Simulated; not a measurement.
SrPH₃O₄: which input changes reach the field gradients?

Cell: a structure deposited in the COD, its atoms then relaxed with PBE in this cell.

Space group P2_1/c (No. 14); a = 7.5906, b = 7.0502, c = 8.2156 Å, β = 108.46°.

| site | Wyckoff | site symmetry | x | y | z |
| --- | --- | --- | --- | --- | --- |
| Sr | 4e | 1 | 0.6268 | 0.8591 | 0.8458 |
| H5 | 4e | 1 | 0.9969 | 0.8916 | 0.2026 |
| H9 | 4e | 1 | 0.8080 | 0.9541 | 0.2273 |
| H13 | 4e | 1 | 0.1076 | 0.7573 | 0.5019 |
| P | 4e | 1 | 0.2713 | 0.8468 | 0.4945 |
| O21 | 4e | 1 | 0.3187 | 0.0038 | 0.6332 |
| O25 | 4e | 1 | 0.2285 | 0.9202 | 0.3106 |
| O29 | 4e | 1 | 0.4292 | 0.6972 | 0.5436 |
| O33 | 4e | 1 | 0.8597 | 0.8821 | 0.1492 |

One atom of each set is listed.

Reference run. The numbers come from a DFT calculation (PBE, plane waves and PAW, scalar-relativistic, 420 eV cutoff, Γ-centred 4×4×3 k-points, Fermi–Dirac smearing 0.02 eV).

It gives V_zz (10²¹ V/m²) O33 -12.51 (η 0.80), Sr -5.08 (η 0.95), H9 3.18 (η 0.13), among others. Each of these runs changes the input as listed (caps on SCF iterations aside):

A. scf.occupations: {method: fermi_dirac, width: 0.02} → {method: gaussian, width: 5.0}
B. scf.convergence.dr2_threshold: not typed → 1e-11; scf.lower_state_search: not typed → light; kpoints.mp_grid.grid: [4, 4, 3] → [6, 6, 4]

**Question.** How does each run end, and how far do the gradients move?

**Answer.** 

```tsv
run	O33 V_zz (η)	Sr V_zz (η)	H9 V_zz (η)	largest change of a gradient tensor, all atoms	note
A	-8.80 (1.00)	-3.58 (0.69)	3.26 (0.09)	3.71	converged
B	-12.51 (0.80)	-5.08 (0.95)	3.18 (0.13)	0.00	converged
```

Run A moves them most, on O33 (V_zz from -12.51 to -8.80); against its own size the tensor moves most on P among sites above 0.3 (by 1.73, V_zz from 1.28 to -2.89). Run A holds a smearing of electronvolts, so its numbers aren't properties of the crystal.

On the reference run: Without spin–orbit coupling (the program notes it for Sr) the gradients can shift by some per cent, and by up to a factor of two, as the program warns. The lattice is static: at room temperature water may turn and average the couplings of its hydrogen. The entry's hydrogen positions were far off; the other atoms hardly move on relaxation.

Time and hardware: 3 timed runs behind this (inputs of 36 atoms) needed 2 to 5.4 min of wall time each, on one thread of Intel Xeon 6975P-C (Granite Rapids). Launch command: `dft run input.yaml --threads 1 --pin off --max-ram 3072MiB --backend cpu --events-out ev --progress --plain --runs-dir out`. The hosts were shared, so the times are rough. The program was a development build.
